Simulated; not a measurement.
InP in space group P6_3mc (No. 186; In on 2b, P on 2b, In on 2a, P on 2a) at seven volumes, DFT-r²SCAN with PAW potentials, shape and atoms relaxed at each. One row is withheld.

```tsv
V (Å³/atom)	P (GPa)	gap on the k-mesh (eV)
23.437	7.95	1.61
24.210	4.85	1.43
24.983	?	?
25.755	0.00	1.07
26.528	-1.89	0.89
27.301	-3.48	0.72
28.073	-4.82	0.56
```

Problem. Fit the shown pressures and predict the withheld one.

Solution. P = (3/2)B₀(x^(7/2) − x^(5/2))[1 + (3/4)(B′ − 4)(x − 1)] with x = (V₀/V)^(2/3). Least squares on the six rows gives V₀ = 25.754 Å³/atom, B₀ = 68.0 GPa, B′ = 4.55. At V = 24.983, x = 1.0205 and P = 2.21 GPa. The run itself gave 2.23 GPa.

Problem. Do the same for the gap.

Solution. A parabola in y = ln(V/V₀) gives E_g = 1.07 + (-5.9)y + (-1)y² eV; at y = -0.0304 that is 1.24 eV. The run gave 1.25 eV.

The start of the workflow was typed in or built on a structure type; the Crystallography Open Database copy checked does not list it. It is not the phase usual at ambient conditions (space group No. 216). The cell was relaxed with r²SCAN under the symmetry of its start; its stability against distortions is not shown here. Spin–orbit coupling is left out wherever it is not named.

Potentials: the later of the program's two PAW sets.
